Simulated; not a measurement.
Given:

BaF2:
```xyz
3
Lattice="0.0000 3.0974 3.0974 3.0974 0.0000 3.0974 3.0974 3.0974 0.0000" Properties=species:S:1:pos:R:3 pbc="T T T"
Ba     0.0000     0.0000     0.0000
F      1.5487     1.5487     1.5487
F      4.6461     4.6461     4.6461
```

This is the r²SCAN-relaxed structure.

Problem. All from DFT-r²SCAN with PAW potentials, unless another level is named. Predict the Bader charges.

Solution. Ba +1.72, F -0.86 e.

Space group Fm-3m (fluorite). The r²SCAN relaxation kept the symmetry of its start. Spin–orbit coupling is left out wherever it is not named.

Potentials: the later of the program's two PAW sets.
